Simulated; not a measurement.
**Ce: computed property card**

Ce:
```
Ce
1.0
    0.00000     2.29623     2.29623
    2.29623     0.00000     2.29623
    2.29623     2.29623     0.00000
Ce
1
Direct
  0.00000   0.00000   0.00000
```

Space group Fm-3m (No. 225), fcc (Cu type); conventional cell a = b = c = 4.5925 Å, α = β = γ = 90.00°.

Method: plane-wave PAW PBE+D3(BJ). Geometry: relaxed at this level of theory. Other levels are named where they apply.

**Cell and energy**

Volume per atom: 24.21 Å³
Density: 9.61 g/cm³

**Electronic structure**

* **Electronic character**: metallic (no gap)
* **Density of states at the Fermi level**: 1.7 states/eV per atom (mean over ±0.08 eV)

**Magnetism**

- Magnetic order: non-magnetic (starting moments vanished)

**Mechanics**

- Bulk modulus (Birch–Murnaghan fit) = 473 kbar
- Pressure derivative B′ = 4.8
- Elastic constants (relaxed ions, GPa) = C11 = 69.0, C12 = 35.5, C44 = 62.3
- Mechanical stability = stable (all eigenvalues of C positive)
- Hill bulk and shear moduli = 46.7 and 37.0 GPa
- Young's modulus = 87.8 GPa
- Poisson's ratio = 0.19
- Debye temperature from the elastic constants = 223 K

Its a lies over 2 % below tabulated measurements, which for a 4f metal can also mean another valence state (as α- against γ-cerium).

The PBE+D3(BJ) relaxation kept the symmetry of its start. The workflow began spin-polarised and lost its moments. The volume lies over 15 % below that of the usual cell of this phase: another minimum, or an error of the functional. The 4f shell is in the valence. No Hubbard U is applied. The pairwise dispersion correction was not fitted to metals. As this level gives no gap, shear constants depend on the k-mesh and smearing (Fermi–Dirac, 0.1 eV here). On the denser mesh and wider smearing of the elastic run this cell carries a stress of 0.4 GPa. Spin–orbit coupling is left out wherever it is not named.

Potentials: the later of the program's two PAW sets.
